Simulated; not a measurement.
Bi:
```
CELL_PARAMETERS angstrom
      2.26696     1.30883     4.12467
     -2.26696     1.30883     4.12467
      0.00000    -2.61766     4.12467
ATOMIC_POSITIONS crystal
  Bi 0.23160 0.23160 0.23160
  Bi 0.76840 0.76840 0.76840
```

Relaxed with r²SCAN. Special points in fractions of this cell's reciprocal vectors: Γ (0.000, 0.000, 0.000); T (0.500, 0.500, 0.500); H2 (0.766, 0.234, 0.500); H0 (0.500, -0.234, 0.234); L (0.500, 0.000, 0.000); S0 (0.367, -0.367, 0.000); S2 (0.633, 0.000, 0.367); F (0.500, 0.000, 0.500).

Task: List the band energies nearest the Fermi level at these points for the unnamed program at the r²SCAN level (PAW).

Result: In eV from the Fermi level; about four levels below and three above (degenerate sets whole), none deeper than 8.9 eV; points with the same levels are listed once.

```
k                     below           above
--  -----------------------  --------------
Γ   -7.82 -1.79 -1.26 -1.26  2.29 2.87 2.87
T         -0.79 -0.73 -0.73  0.93 0.93 0.95
H2        -4.16 -4.00 -0.79  0.96 5.03 5.06
L   -1.82 -1.50 -0.42 -0.12  0.61 1.29 7.52
S0        -4.41 -2.60 -2.59  2.78 3.03 5.22
F         -4.70 -3.16 -2.92  2.47 4.81 5.66
```

Space group R-3m (A7 (α-As type)). Symmetry was held in the r²SCAN relaxation; of distortions, only those at the zone centre were tested. The Fermi level of a semimetal is unsure by some 0.05 eV on such meshes. Scalar-relativistic: spin–orbit coupling is off unless named, which matters more the heavier the elements.

Potentials: the later of the program's two PAW sets.
